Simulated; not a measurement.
Rb$_{2}$LiScF$_{6}$ in space group Fm-3m (No. 225; Rb on 8c, Li on 4b, Sc on 4a, F on 24e) under volume change, DFT-r²SCAN with PAW potentials, atoms relaxed at each volume in a fixed cubic cell.

```tsv
V (Å³/atom)	E − E(relaxed) (meV/atom)	P (GPa)	gap on the k-mesh (eV)
13.041	21.2	5.81	7.68
13.471	8.8	3.51	7.64
13.901	2.0	1.58	7.61
14.331	0.0	0.00	7.58
14.761	1.8	-1.28	7.56
15.191	6.7	-2.35	7.54
15.621	14.2	-3.21	7.52
```

What does a third-order Birch–Murnaghan fit give for V₀, B₀ and B′?

V₀ = 14.33 Å³/atom, B₀ = 47.4 GPa, B′ = 5.6.

How does the gap respond to pressure near equilibrium?

dE_g/d ln V ≈ -0.9 eV, so dE_g/dP = −(dE_g/d ln V)/B₀ ≈ 18 meV/GPa (for the gap sampled on this mesh).

The workflow started from a Materials Project entry (that database holds measured and hypothetical structures alike); the Crystallography Open Database copy checked does not list it. Whether it is the stable phase at ambient conditions was not checked. Symmetry was held in the r²SCAN relaxation; its stability against distortions is not shown here. The run is not spin-polarised. Spin–orbit coupling is left out wherever it is not named.

Potentials: the later of the program's two PAW sets.
